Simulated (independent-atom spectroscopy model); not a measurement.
# K₃YV₂O₈: neutron scattering length density

Material: K₃YV₂O₈, density 3.16 g/cm³ (from a cell in the Crystallography Open Database). Computed from tabulated neutron scattering lengths and cross sections; absorption goes as the wavelength, and magnetic scattering is left out.

Input settings:

```yaml
task: "neutron"
elements: ["K", "Y", "V", "O"]
counts: [3, 1, 2, 8]
density: 3.16   # g/cm^3
wavelength: 1.0   # A
hydrogen: "none present"
```

Wavelength 1 Å.

| Property | Result |
| --- | --- |
| Scattering length density | 2.81 × 10⁻⁶ Å⁻² |
| Critical q | 0.0119 Å⁻¹ |
| Absorption coefficient | 0.0431 cm⁻¹ |
| Incoherent coefficient | 0.0485 cm⁻¹ |
| N × coherent cross section (no crystal structure) | 0.203 cm⁻¹ |
| 1/e length, absorption and incoherent | 109 mm |
| X-ray scattering length density at Cu Kα (rₑNΣf₁, Henke) | 25.5 × 10⁻⁶ Å⁻² |
